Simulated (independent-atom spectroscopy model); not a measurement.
Ion backscattering of BaNaYWO₆

Material: BaNaYWO₆, density 5.902 g/cm³ (from a DFT-relaxed cell). Calculated for a thin film: kinematic factor at the mean atomic weight, Rutherford cross section in the laboratory frame with L'Ecuyer screening, area = atoms × cross section. Energy loss, isotope splitting and nuclear resonances are left out, resolution is ideal, and atoms about as light as the ion give no peak.

Conditions: 2 MeV ⁴He ions, scattering angle 170°.

```
energy (keV)  assignment  relative intensity  kinematic factor  cross section (b/sr)
         725           O                 6.3            0.3625                0.0741
         995          Na                 2.1            0.4974                 0.150
        1672           Y                27.9            0.8362                  1.98
        1781          Ba                57.5            0.8907                  4.08
        1834           W               100.0            0.9172                  7.09
```
